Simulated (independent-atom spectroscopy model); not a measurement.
# Angle-resolved photoemission from 0.37 nm SiC on Al₂O₃

Model calculation of the angle-resolved photoelectron peak ratio of a uniform film on a substrate, with effective attenuation lengths from TPP-2M inelastic mean free paths (nominal band gaps) corrected for elastic scattering by the single-scattering albedo, Dirac-Hartree-Slater cross sections, magic-angle geometry in the dipole approximation. Angles are from the surface normal. Film SiC (3.1 g/cm³) on Al₂O₃ (3.95 g/cm³), photon energy 1253.6 eV, peaks C 1s (film) and O 1s (substrate).

Attenuation lengths: 1.95 nm for the film peak in the film, 1.52 nm for the substrate peak in the film and 1.62 nm in the substrate.

The ratio is R = R∞·[1 − exp(−d/(L_f cos θ))]/exp(−d/(L_s cos θ)), with L_f and L_s the first two lengths and R∞ = 0.2798 the ratio of the bulk signals, which holds the third.

```csv
emission angle (°),film/substrate ratio
0,0.0617
10,0.0628
20,0.0663
30,0.0729
40,0.0844
45,0.0929
50,0.104
55,0.120
```
